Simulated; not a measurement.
Relaxed-ion elastic tensor of La (hcp (Mg type), P6_3/mmc) in GPa (Voigt order), the unnamed program at the LDA level (PAW); density 7.06 g/cm³, 32.66 Å³ per atom.

```
50.3  11.0  18.1   0.0   0.0   0.0
11.0  50.3  18.1   0.0   0.0   0.0
18.1  18.1  54.9   0.0   0.0   0.0
 0.0   0.0   0.0   7.7   0.0   0.0
 0.0   0.0   0.0   0.0   7.7   0.0
 0.0   0.0   0.0   0.0   0.0  19.6
```

**Question.** Is the crystal mechanically stable?

**Answer.** Yes: the smallest eigenvalue of C is 7.7 GPa.

**Question.** Work out the Voigt, Reuss and Hill averages.

**Answer.** K_V = 27.8, K_R = 27.5, K_H = 27.6; G_V = 14.2, G_R = 11.8, G_H = 13.0 GPa.

**Question.** Give Young's modulus, Poisson's ratio, Pugh's ratio and the universal anisotropy index.

**Answer.** E = 9KG/(3K + G) = 33.8 GPa; ν = 0.30; K/G = 2.12 (ductile by the Pugh limit of 1.75); A_U = 5G_V/G_R + K_V/K_R − 6 = 1.02.

**Question.** Estimate the sound speeds and the Debye temperature.

**Answer.** v_l = √((K + 4G/3)/ρ) = 2520 m/s, v_t = √(G/ρ) = 1360 m/s, mean 1520 m/s; Θ = (h/k)(3n/4πV)^(1/3) v_m = 141 K.

**Question.** Solve the Christoffel equation for the three sound speeds along x, y, z.

**Answer.** Eigenvalues of C_ijkl n_j n_l equal ρv². In km/s, slowest first: x 1.05, 1.67, 2.67; y 1.05, 1.67, 2.67; z 1.05, 1.05, 2.79.

**Question.** How much does each axis shrink under pressure?

**Answer.** Linear compressibilities β_i = Σ_j S_ij (j = 1 to 3): x 14, y 14, z 9.3 per TPa.

The workflow started from an entry of the Crystallography Open Database (COD). Its sites differ from those of the usual phase in this space group: another stacking or structure type. The cell was relaxed with LDA under the symmetry of its start; the tensor shows stability against small uniform strains only, and phonon stability is not shown here. As this level gives no gap, shear constants depend on the k-mesh and smearing (Fermi–Dirac, 0.1 eV here). Scalar-relativistic: spin–orbit coupling is off unless named, which matters more the heavier the elements.

Potentials: the earlier of the program's two PAW sets. The files were generated under PBE; for other functionals the program regenerates the frozen cores, and for LDA and PBEsol the local potential too.
